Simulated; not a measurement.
Consider the following.

CoC:
```yaml
crystal:
  lattice:
    - [0.00000, 1.97967, 1.97967]
    - [1.97967, 0.00000, 1.97967]
    - [1.97967, 1.97967, 0.00000]
  atoms:
    - { symbol: Co, position: [0.00000, 0.00000, 0.00000] }
    - { symbol: C, position: [0.50000, 0.50000, 0.50000] }
```

This is the PBEsol-relaxed structure.

**Question.** All from PBEsol (plane waves, PAW), unless another level is named. Estimate the electronic character.

**Answer.** metallic (no gap).

**Question.** Next, the density of states at the Fermi level?

**Answer.** 1.2 states/eV per atom (mean over ±0.08 eV).

**Question.** What about the formation energy from the elements (no fitted shifts)?

**Answer.** 0.71 eV/atom.

Space group Fm-3m (rock salt). The start of the workflow was typed in or built on a structure type; neither database checked (COD, Materials Project) lists it. Its standing as an ambient phase is unchecked. Symmetry was held in the PBEsol relaxation; whether a distortion lowers the energy is not shown. The workflow began spin-polarised and lost its moments. The cell computed holds one magnetic atom, so no antiferromagnetic order was within reach. Its formation energy is positive at this level, so the cell may be metastable or incomplete. The references are the lowest solids computed at this level, not always the standard phases.

Potentials: the earlier of the program's two PAW sets. The files were generated under PBE; for other functionals the program regenerates the frozen cores, and for LDA and PBEsol the local potential too.
